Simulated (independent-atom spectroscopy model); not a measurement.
## X-ray reflectivity of Fe / Al₂O₃

Model calculation of the specular X-ray reflectivity by Parratt recursion with Névot-Croce roughness and Henke factors; no beam divergence or background; θ is the grazing angle of incidence, not 2θ. Photon energy 8047.8 eV; layers from the top.

| layer | density (g/cm³) | thickness (nm) | roughness of its top (nm) |
| --- | --- | --- | --- |
| Fe | 7.03 | 6.21 | 0.55 |
| Al₂O₃ | 3.95 | substrate | 0.64 |

```
θ (°)  log₁₀ R
  0.1    -0.03
 0.15    -0.05
  0.2    -0.08
 0.25    -0.11
  0.3    -0.35
 0.35    -0.59
  0.4    -0.80
 0.45    -1.01
  0.5    -1.24
 0.55    -1.48
  0.6    -1.76
 0.65    -2.06
  0.7    -2.39
 0.75    -2.73
  0.8    -3.00
 0.85    -3.11
  0.9    -3.09
 0.95    -3.06
    1    -3.05
 1.05    -3.08
  1.1    -3.14
 1.15    -3.24
  1.2    -3.37
 1.25    -3.54
  1.3    -3.73
 1.35    -3.96
  1.4    -4.19
 1.45    -4.40
  1.5    -4.53
 1.55    -4.55
  1.6    -4.52
 1.65    -4.50
  1.7    -4.50
 1.75    -4.54
  1.8    -4.60
 1.85    -4.70
  1.9    -4.82
 1.95    -4.97
    2    -5.15
 2.05    -5.35
```

The reflectivity stays below one half from 0.3° on. Away from its ends the grid shows 2 minima deeper than 0.02 in log₁₀ R, and log₁₀ R is -5.3 at 2.05°.
